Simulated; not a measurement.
An input (plane waves, PAW) for ThAs, relaxed from a CuPt-type start to space group Fm-3m (read at 0.02 Å) that has something wrong with it:

```yaml
crystal:
  lattice:
    - [2.099925054692, 1.212392295605, 3.4372446598]
    - [-2.099925054692, 1.212392295605, 3.4372446598]
    - [0.0, -2.424784591209, 3.4372446598]
  atoms:
    - { symbol: Xx, position: [0.5, 0.5, 0.5] }
    - { symbol: As, position: [0.0, 0.0, 0.0] }
basis:
  ecutwfc: 420
  ecutrho_ratio: 4
kpoints:
  mp_grid: { grid: [10, 10, 10] }
hamiltonian:
  xc: pbesol
scf:
  occupations: { method: gaussian, width: 0.05 }
  max_iter: 75
output:
  forces: true
  stress: true
```

Launched as:
```sh
dft run input.yaml --threads 4 --pin off --max-ram 4096MiB --backend cpu --events-out ev --progress --plain --runs-dir out
```

Task: What is wrong with it?

Result: An unknown element. Against the sound input: crystal.atoms[0].symbol: "Th" → "Xx" (the cap on iterations is only a precaution).

What the program printed:

```
Error: YAML parse error: error: line 7 column 17: `Xx` is not an element symbol (H … Og, case-exact)
```

The input was refused before any iteration.  The run before the change (PBEsol, 420 eV, 10×10×10 mesh) gave:

```tsv
run	P (GPa)	gap on the mesh (eV)	cell moment (μB)	largest force component (eV/Å)
sound	0.0	metal	–	0.000
```

This is a trial structure: such lanthanide and actinide compounds mostly take the rock-salt structure.

Of that run: The cell is a metal with an odd number of electrons, and spin polarisation wasn't tried.
